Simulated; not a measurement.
**The Mo–Br system**

Theory: DFT PBE, scalar-relativistic, plane waves, PAW. All cells share a 420 eV cutoff and Γ-centred k meshes spaced at most about 0.3 Å⁻¹ (about 0.25 or finer for metals, 2π included). Spin is collinear in cells that carry moments; the others ran without spin or lost their moments.

The zero of energy is the elements' standard structures at the same level; no fitted shifts are applied. The references include crystalline Br.

Temperature and zero-point effects are left out. For metals, differences of a few meV/atom aren't resolved. Weakly bound directions are ill-defined at this level, which has no dispersion term (MoBr2 Cmce, MoBr3 Pmmn, MoBr6 P-31m). Kohn–Sham gaps at this level usually fall short of measured ones. The reference form of Br is held partly by dispersion forces, which this level lacks. Another magnetic order may lie lower.

Database cells and invented structures were relaxed alike (other known phases may be missing); the table has the lowest at each composition. The Crystallography Open Database lists cells of MoBr3 in space groups or compositions that no row was matched to. With those missing, distances from the hull are lower bounds, and a phase on this hull needn't be on the true one. Materials Project cells can be hypothetical.

| phase | lowest structure | reached from | V (Å³/atom) | ΔE_f (eV/atom) | above hull (eV/atom, at least) | gap on mesh (eV) | sum of site moments (μB/atom) |
| --- | --- | --- | --- | --- | --- | --- | --- |
| Mo3Br | P6_3/mmc (No. 194) | Na3As type (P6_3/mmc) | 16.9 | 1.255 | 1.517 | 0.00 | - |
| MoBr | Fd-3m (No. 227) | NaTl (B32) type (Fd-3m) | 18.5 | 1.238 | 1.763 | 0.00 | 0.12 |
| MoBr2 | Cmce (No. 64) | a Materials Project cell | 33.6 | -0.700 | 0.000 | 2.16 | - |
| MoBr3 | Pmmn (No. 59) | a Materials Project cell | 36.5 | -0.599 | 0.000 | 1.42 | 0.00 |
| MoBr6 | P-31m (No. 162) | a cell proposed by chemical analogy | 34.7 | -0.423 | 0.000 | 0.44 | - |

On the hull of the phases computed: MoBr2, MoBr3, MoBr6. The deepest is MoBr2 at -0.700 eV/atom. Invented structures that reach it: MoBr6.

Mo3Br in this cell would release 1.52 eV/atom by parting into 62.5 % Mo + 37.5 % MoBr2 (shares of atoms). MoBr in this cell would release 1.76 eV/atom by parting into 25.0 % Mo + 75.0 % MoBr2 (shares of atoms). Some types were kept out of the candidates beforehand, so the set may lack a known form.
